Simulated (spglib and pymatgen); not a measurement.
Space group Fm-3m (No. 225); a = b = c = 6.691 Å, α = β = γ = 90.00°

| atom | site | symmetry | x | y | z |
|---|---|---|---|---|---|
| Li | 8c | -43m | 0.2500 | 0.2500 | 0.2500 |
| Li | 4b | m-3m | 0.5000 | 0.5000 | 0.5000 |
| Bi | 4a | m-3m | 0.0000 | 0.0000 | 0.0000 |

### Question
How many optical modes are there at Γ, of which symmetry, and which show in IR and Raman spectra?

### Answer
Point group m-3m, 4 atoms in the primitive cell, 12 modes. Γ = T2g + 3T1u. Acoustic: T1u. IR active: 2T1u. Raman active: T2g. Silent: none. (Labels as in phonopy's character tables, standard setting.)

### Question
State what symmetry allows for the dielectric, piezoelectric and elastic tensors.

### Answer
```
Item                                                                                   Result
------------------------  -------------------------------------------------------------------
Point group                                                                              m-3m
Centre of inversion                                                                       yes
Chiral (Sohncke) group                                                                     no
Spontaneous polarisation                                                            forbidden
Dielectric tensor                                       1 independent; non-zero ε11, ε22, ε33
Piezoelectric tensor                                                                 all zero
Elastic tensor            3 independent; non-zero C11, C12, C13, C22, C23, C33, C44, C55, C66
```

(Cartesian frame: a along x, b in the xy plane; Voigt indices.)

Structure: Materials Project mp-23222, relaxed with DFT. (spglib and pymatgen; tolerance 0.01 Å.)
